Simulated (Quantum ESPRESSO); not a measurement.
**Electric field gradients in NaBH4 (changed cell)**

```xyz
12
Lattice="4.2336 0.0000 0.0000 0.0000 4.2336 0.0000 0.0000 0.0000 5.9148" Properties=species:S:1:pos:R:3 pbc="T T T"
Na     2.1168     2.1168     2.9574
Na     0.0000     0.0000     0.0000
B      2.1168     2.1168     0.0000
B      0.0000     0.0000     2.9574
H      4.1989     0.9988     2.2531
H      0.9988     0.0346     3.6617
H      0.0346     3.2348     2.2531
H      3.2348     4.1989     3.6617
H      2.0821     1.1180     0.7043
H      3.1156     2.0821     5.2105
H      2.1514     3.1156     0.7043
H      1.1180     2.1514     5.2105
```
The cell was made here from a computed Materials Project entry: strained by +2 % along the unique axis and by -1 % across it, atoms relaxed (PBE without dispersion, pw.x of a modified build of Quantum ESPRESSO, symmetry kept). The parent is NaBH4 in P-42₁c; whether this form has been observed was not checked. Stability against distortions was not tested.

Computed: field gradients by the PAW reconstruction of the field gradient on a scalar-relativistic PBE ground state (Quantum ESPRESSO, JTH datasets), 30 Ha, k-mesh 5×5×4 through Γ.

```csv
site,site symmetry,Vzz (a.u.),η_Q,∣C_Q∣ (MHz)
"Na (atoms 1, 2)",-4,under 0.02,–,under 0.49 (²³Na)
"B (atoms 3, 4)",-4,under 0.02,–,under 0.19 (¹¹B)
"H (atoms 5, 6, 7, 8, 9, 10, …)",1,0.179,0.01,0.12 (²H)
```

Quadrupole moments taken as inputs (sizes, barn, from the tables of PySCF and pymatgen): ²³Na 0.104, ¹¹B 0.0406, ²H 0.00286.

Convention: |Vzz| is the largest principal value, η_Q = (Vxx − Vyy)/Vzz, |C_Q| = |eQVzz/h|. Cores are frozen. Against all-electron runs on small test molecules, this scheme's |Vzz| missed by −3 to +1 % on H. Static lattice: thermal averaging is not included.
